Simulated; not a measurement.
In₂OS₂:
```xyz
5
Lattice="3.7067 0.0000 0.0000 -1.8534 3.2101 0.0000 0.0000 0.0000 38.0000" Properties=species:S:1:pos:R:3 pbc="T T F"
S      0.0000     2.1401    15.9928
In     1.8534     1.0700    17.2680
S      1.8534     1.0700    19.6585
In     0.0000     0.0000    21.3453
O      0.0000     2.1401    22.0072
```
The layer is periodic in x and y and isolated along z.

Relaxed with PBE.

Question: All from plane-wave PAW PBE, unless another level is named. Give the hole effective mass, in the valley at Γ.

Answer: band 1: 5.1 mₑ; band 2: 0.28 mₑ.

Question: Next, the electron affinity (Kohn–Sham)?

Answer: 5.82 from the upper, 4.96 eV from the lower vacuum level.

Question: Next, the electron effective mass, in the valley at Γ?

Answer: 0.20 mₑ.

Space group P3m1 (polar In2Se3 (zinc-blende-like, planes S-In-S-In-O)-type). The layer was typed in or built on a layer type; whether it exists free-standing was not checked. The PBE relaxation kept the symmetry of its start; its stability against distortions is not shown here. Scalar-relativistic: spin–orbit coupling is off unless named, which matters more the heavier the elements.

Potentials: the later of the program's two PAW sets.

Edges and masses are those of Kohn–Sham bands, whose gap is no quasiparticle gap.
